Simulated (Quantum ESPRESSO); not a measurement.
Field gradients of CsAlF4 from a PBE PAW density (pw.x of a modified build of Quantum ESPRESSO, JTH datasets) with the all-electron reconstruction of Petrilli and co-workers. The input of pw.x:

```
&CONTROL
  calculation = 'scf'
  prefix = 'x'
  pseudo_dir = './pseudo'
  outdir = './out'
  tprnfor = .true.
/
&SYSTEM
  ibrav = 0
  nat = 18
  ntyp = 3
  ecutwfc = 45
  ecutrho = 180
  occupations = 'fixed'
  nbnd = 64
/
&ELECTRONS
  conv_thr = 1e-11
/
ATOMIC_SPECIES
Cs 132.905 Cs.GGA_PBE-JTH.UPF
Al 26.982 Al.GGA_PBE-JTH.UPF
F 18.998 F.GGA_PBE-JTH.UPF
CELL_PARAMETERS angstrom
    9.436210183838     0.000000000000     0.000000000000
   -4.718105091919     8.171997734653     0.000000000000
    0.000000000000     0.000000000000     3.706670000000
ATOMIC_POSITIONS crystal
Cs    -0.000000000000     0.569790000000     0.500000000000
Cs     0.569790000000    -0.000000000000     0.500000000000
Cs     0.430210000000     0.430210000000     0.500000000000
Al     0.217920000000    -0.000000000000     0.000000000000
Al     0.782080000000     0.782080000000     0.000000000000
Al    -0.000000000000     0.217920000000     0.000000000000
F      0.210110000000    -0.000000000000     0.500000000000
F      0.789890000000     0.789890000000     0.500000000000
F     -0.000000000000     0.210110000000     0.500000000000
F      0.423020000000     0.158090000000     0.000000000000
F      0.735070000000     0.576980000000     0.000000000000
F      0.841910000000     0.264930000000     0.000000000000
F      0.158090000000     0.423020000000     0.000000000000
F      0.576980000000     0.735070000000     0.000000000000
F      0.264930000000     0.841910000000     0.000000000000
F      0.000000000000     0.845210000000     0.000000000000
F      0.845210000000    -0.000000000000     0.000000000000
F      0.154790000000     0.154790000000     0.000000000000
K_POINTS automatic
3 3 6 0 0 0
```
The geometry is a computed Materials Project entry, not a measured one. It is CsAlF4 in P-62m; whether this form has been observed was not checked. Stability against distortions was not tested. Forces on the atoms reach 0.38 eV/Å at this level.

Vzz is the sum of three terms, each taken along its main axis: the smooth valence density, the ions (nucleus and frozen core) with the augmentation charges of all other spheres, and the all-electron minus smooth density in the atom's own sphere. The split hangs on the datasets.  Cores are frozen. Against all-electron runs on small test molecules, this scheme's |Vzz| missed by −7 % on Al, −6 to +4 % (−29 % in KF) on F. Cs had no test against all-electron runs. Spin–orbit coupling is left out, a limit on Cs. Where η passes 0.9 the sign of Vzz means little.

```json
[
 {"site": "Al (atoms 4, 5, 6)", "smooth valence density": "0.041", "ions and other spheres": "-0.016", "own sphere": "[?]", "Vzz (a.u.)": "[?]"},
 {"site": "F1 (atoms 7, 8, 9)", "smooth valence density": "-0.220", "ions and other spheres": "0.437", "own sphere": "[?]", "Vzz (a.u.)": "[?]"},
 {"site": "F2 (atoms 10, 11, 12, 13, 14, 15)", "smooth valence density": "-0.062", "ions and other spheres": "0.178", "own sphere": "[?]", "Vzz (a.u.)": "[?]"},
 {"site": "F3 (atoms 16, 17, 18)", "smooth valence density": "-0.111", "ions and other spheres": "0.310", "own sphere": "[?]", "Vzz (a.u.)": "[?]"}
]
```

Problem. Complete the blanks.

Solution. 
- Al (atoms 4, 5, 6), own sphere: 0.181
- Al (atoms 4, 5, 6), Vzz (a.u.): 0.207
- F1 (atoms 7, 8, 9), own sphere: 1.015
- F1 (atoms 7, 8, 9), Vzz (a.u.): 1.232
- F2 (atoms 10, 11, 12, 13, 14, 15), own sphere: 0.512
- F2 (atoms 10, 11, 12, 13, 14, 15), Vzz (a.u.): 0.627
- F3 (atoms 16, 17, 18), own sphere: 0.920
- F3 (atoms 16, 17, 18), Vzz (a.u.): 1.119
